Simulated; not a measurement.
# Sc₃Al₂ and its competing phases

Computed with DFT PBE, scalar-relativistic, plane waves, PAW. Settings: cutoff 420 eV, Γ-centred meshes spaced at most about 0.3 Å⁻¹, and about 0.25 Å⁻¹ or finer for metals (2π included), Gaussian smearing. No spin polarisation.

The zero of energy is the elements' standard structures at the same level; no fitted shifts are applied.

These are static total energies at zero pressure. The k mesh leaves some 4 meV/atom of noise in the energy of each metallic cell.

The competitors are the elements and 5 reference phases of this chemical system (from databases or known types: Sc2Al, Sc3Al, ScAl, ScAl2, ScAl3), relaxed at the same level; other known phases may be missing.

The candidate was reached from: Sc and Al ordered on fcc sites, changed on relaxing.

```cif
data_structure
_symmetry_space_group_name_H-M 'P 1'
_symmetry_Int_Tables_number 1
_cell_length_a 10.5168
_cell_length_b 10.5168
_cell_length_c 10.5168
_cell_angle_alpha 162.704
_cell_angle_beta 162.704
_cell_angle_gamma 24.555
_cell_volume 102.79
loop_
_atom_site_label
_atom_site_type_symbol
_atom_site_fract_x
_atom_site_fract_y
_atom_site_fract_z
_atom_site_occupancy
Sc1 Sc 0.69073 0.69073 0.00000 1
Sc2 Sc 0.50000 0.50000 0.00000 1
Sc3 Sc 0.30927 0.30927 0.00000 1
Al1 Al 0.09568 0.09568 0.00000 1
Al2 Al 0.90432 0.90432 0.00000 1
```

The lowest competing mixture at this composition:

| phase | space group | source | share of atoms | ΔE_f (eV/atom) |
| --- | --- | --- | --- | --- |
| ScAl | Pm-3m (No. 221) | Materials Project | 0.4000 | -0.448 |
| Sc2Al | P6_3/mmc (No. 194) | Materials Project | 0.6000 | -0.350 |

**Question.** What are the hull's energy here, the candidate's formation energy and its margin?

**Answer.** The hull lies at -0.389 eV/atom, the weighted sum of the last column. The candidate has -0.365 eV/atom, which is 24 meV/atom above it. The candidate matches no cell in the subsets of the Crystallography Open Database and the Materials Project at hand. Such a margin is small enough for a metastable phase. Whether it is a true minimum wasn't tested by phonons.
